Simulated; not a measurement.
Property card for TaN

TaN:
```
TaN
1.0
    0.00000     2.18736     2.18736
    2.18736     0.00000     2.18736
    2.18736     2.18736     0.00000
Ta N
1 1
Direct
  0.50000   0.50000   0.50000
  0.00000   0.00000   0.00000
```

Space group Fm-3m (No. 225), rock salt; conventional cell a = 4.375 Å, b = 4.375 Å, c = 4.375 Å, α = 90.00°, β = 90.00°, γ = 90.00°.

Method: the unnamed program at the PBEsol level (PAW). The cell and atoms are relaxed at this level. Other levels are named where they apply.

**Cell and energy**

| Property | Value |
|---|---|
| Volume per atom | 10.47 Å³ |
| Density | 15.47 g/cm³ |
| Formation energy from the elements (no fitted shifts) | -1.04 eV/atom |

**Electronic structure**

| Item | Result |
|---|---|
| Electronic character | metallic (no gap) |
| Density of states at the Fermi level | 0.38 states/eV per atom (mean over ±0.08 eV) |
| Gap with spin–orbit coupling | none (metallic) |

**Mechanics**

| Quantity | Value |
|---|---|
| Bulk modulus (Birch–Murnaghan fit) | 357 GPa |
| Pressure derivative B′ | 4.4 |
| Elastic constants (relaxed ions, GPa) | C11 = 791, C12 = 141, C44 = 68.3 |
| Mechanical stability | stable (all eigenvalues of C positive) |
| Hill bulk and shear moduli | 357 and 135 GPa |
| Young's modulus | 361 GPa |
| Poisson's ratio | 0.33 |
| Debye temperature from the elastic constants | 452 K |

**Phonons**

| Property | Result |
|---|---|
| Highest zone-centre frequency | 411 cm⁻¹ |
| Zone-centre stability | no imaginary mode at Γ |

The cell was relaxed with PBEsol under the symmetry of its start. No spin polarisation was allowed. As this level gives no gap, shear constants depend on the k-mesh and smearing (Fermi–Dirac, 0.1 eV here). As this level gives no gap, phonon frequencies hold no LO–TO term and depend on the k-mesh and smearing (Fermi–Dirac, 0.1 eV here). The references are the lowest solids computed at this level, not always the standard phases (solids in place of the gases). Scalar-relativistic: spin–orbit coupling is off unless named, which matters more the heavier the elements.

Potentials: the earlier of the program's two PAW sets. The files were generated under PBE; for other functionals the program regenerates the frozen cores, and for LDA and PBEsol the local potential too.
